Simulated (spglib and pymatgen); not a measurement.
CaCu₅: one structure

Space group P6/mmm (No. 191); a = 5.046 Å, b = 5.046 Å, c = 4.017 Å, α = 90.00°, β = 90.00°, γ = 120.00°

```
atom  site  symmetry       x       y       z
----  ----  --------  ------  ------  ------
Ca      1a     6/mmm  0.0000  0.0000  0.0000
Cu      2c      -6m2  0.3333  0.6667  0.0000
Cu      3g       mmm  0.5000  0.5000  0.5000
```

**Question.** Which lines does a powder of this crystal give with Co Kα radiation (λ = 1.79026 Å)?

**Answer.** Simulated powder pattern, Co Kα, λ = 1.79026 Å (kinematic, ideal powder, no thermal factors, no anomalous dispersion; the 30 strongest lines at most, above 1 %, up to 2θ = 90°):

```tsv
2θ (°)	d (Å)	I/Imax (%)	hkl
23.64	4.370	52	(1 0 -1 0)
25.75	4.017	1.0	(0001)
35.24	2.957	7.7	(1 0 -1 1)
41.56	2.523	17	(1 1 -2 0)
48.37	2.185	28	(2 0 -2 0)
49.54	2.136	100	(1 1 -2 1)
52.93	2.009	33	(0002)
55.60	1.919	63	(2 0 -2 1)
58.74	1.825	9.1	(1 0 -1 2)
65.64	1.652	6.4	(2 1 -3 0)
69.45	1.571	6.8	(1 1 -2 2)
71.75	1.528	1.7	(2 1 -3 1)
74.51	1.479	15	(2 0 -2 2)
75.84	1.457	2.6	(3 0 -3 0)
81.64	1.369	22	(3 0 -3 1)
89.12	1.276	5.6	(2 1 -3 2)
```

Coordinates from mp-1882 of the Materials Project (computed, not measured). (spglib and pymatgen; tolerance 0.01 Å.)
